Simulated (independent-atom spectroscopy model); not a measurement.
## Angle-resolved photoemission from 0.47 nm BN on SrTiO₃

Calculated: angle-resolved photoelectron peak ratio of a uniform film on a substrate, with effective attenuation lengths from TPP-2M inelastic mean free paths (nominal band gaps) corrected for elastic scattering by the single-scattering albedo, Dirac-Hartree-Slater cross sections, magic-angle geometry in the dipole approximation. Angles are from the surface normal. Film BN (2.09 g/cm³) on SrTiO₃ (5.12 g/cm³), photon energy 9251.7 eV, peaks N 1s (film) and Ti 1s (substrate).

Attenuation lengths: 17.1 nm for the film peak in the film, 9.16 nm for the substrate peak in the film and 5.83 nm in the substrate.

The ratio is R = R∞·[1 − exp(−d/(L_f cos θ))]/exp(−d/(L_s cos θ)), with L_f and L_s the first two lengths and R∞ = 0.09076 the ratio of the bulk signals, which holds the third.

```
emission angle (°)  film/substrate ratio
                 0               0.00259
                10               0.00263
                20               0.00276
                30               0.00301
                40               0.00342
                45               0.00372
                50               0.00411
                55               0.00464
```
